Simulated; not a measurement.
Cr:
```
Cr
1.0
    2.91479     0.00000     0.00000
    0.00000     3.94393     0.00000
    0.00000     0.00000    26.00000
Cr
2
Cartesian
  0.00000   0.00000  13.00000
  1.45739   1.97197  13.00000
```
The run is spin-polarised; directions of the spins, atom by atom: ↑ ↓.
Free-standing layer in the xy plane with vacuum along z and no interaction between images.

Relaxed with PBE.

**Question.** All from DFT-PBE with PAW potentials, unless another level is named. Give the electronic character.

**Answer.** metallic.

**Question.** What about the work function?

**Answer.** 4.55 eV.

Space group Cmmm (flat triangular-type). The layer was typed in or built on a layer type; whether it exists free-standing was not checked. It is flat by the symmetry kept. The cell was relaxed with PBE under the symmetry of its start, as lowered by the spin order; whether a distortion lowers the energy is not shown. Magnetic state: antiferromagnetic. A ferromagnetic start, tried before the relaxation, lost its moment and ended higher in energy than this order; other orders were not ruled out, so it is not a proven ground state.

Potentials: the later of the program's two PAW sets.
